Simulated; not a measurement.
An input:

Input:
```yaml
crystal:
  lattice:
    - [0.0, 1.7816379672, 1.7816379672]
    - [1.7816379672, 0.0, 1.7816379672]
    - [1.7816379672, 1.7816379672, 0.0]
  atoms:
    - { symbol: Cu, position: [0.0, 0.0, 0.0] }
kpoints:
  mp_grid: { grid: [20, 20, 20] }
  band_path:
    path:
      - [[0.0, 0.0, 0.0], [0.5, 0.0, 0.5], [0.625, 0.25, 0.625]]  # Γ-X-U
      - [[0.375, 0.375, 0.75], [0.0, 0.0, 0.0], [0.5, 0.5, 0.5], [0.5, 0.25, 0.75], [0.5, 0.0, 0.5]]  # K-Γ-L-W-X
    npoints: 18
basis: { xc_grid: 2 }
hamiltonian:
  xc: pbesol
  pseudopotentials: { paw: { folder: ./paw }, kind: paw }
scf:
  n_extra_bands: 8
  convergence: { dr2_threshold: 0.0000000001 }
  occupations: { method: gaussian, width: 0.1 }
checkpoint: { write: metal.run }
output:
  forces: true
  stress: true
  eigenvalues: true
  cutoff_correction: 700 eV
  dos:
    e_range: [-15.0, 12.0]
    de: 0.05
    nscf_kmesh: { grid: [30, 30, 30] }
    projected: { site_lists: { cell: [Cu] } }
```

How many symmetry operations and irreducible k-points will the run report?

48 operations, 256 of 8000 k-points.

With a cutoff of 420 eV, how many plane waves at Γ?

229.

It took roughly 16 core-seconds on shared server cores.

Space group Fm-3m (fcc (Cu type)). Symmetry was held in the PBEsol relaxation. The run is not spin-polarised.

Potentials: the earlier of the program's two PAW sets. The files were generated under PBE; for other functionals the program regenerates the frozen cores, and for LDA and PBEsol the local potential too.

The program is a plane-wave DFT code.
